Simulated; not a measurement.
A starting guess for Au:

```xyz
1
Lattice="0.0000 2.0400 2.0400 2.0400 0.0000 2.0400 2.0400 2.0400 0.0000" Properties=species:S:1:pos:R:3 pbc="T T T"
Au     0.0000     0.0000     0.0000
```

Task: What pressure does r²SCAN (plane waves, PAW) find here?

Result: 5.4 GPa.

Task: Cell and atoms are relaxed under the start's symmetry. What changes?

Result: The volume grows by 3.2 % and the energy changes by -9 meV/atom; space group Fm-3m. Structure at the end of this first relaxation, on a 14×14×14 k-mesh:
```xyz
1
Lattice="0.0000 2.0618 2.0618 2.0618 0.0000 2.0618 2.0618 2.0618 0.0000" Properties=species:S:1:pos:R:3 pbc="T T T"
Au     0.0000     0.0000     0.0000
```

The cell was relaxed with r²SCAN under the symmetry of its start. Spin–orbit coupling is left out wherever it is not named.

Potentials: the later of the program's two PAW sets.
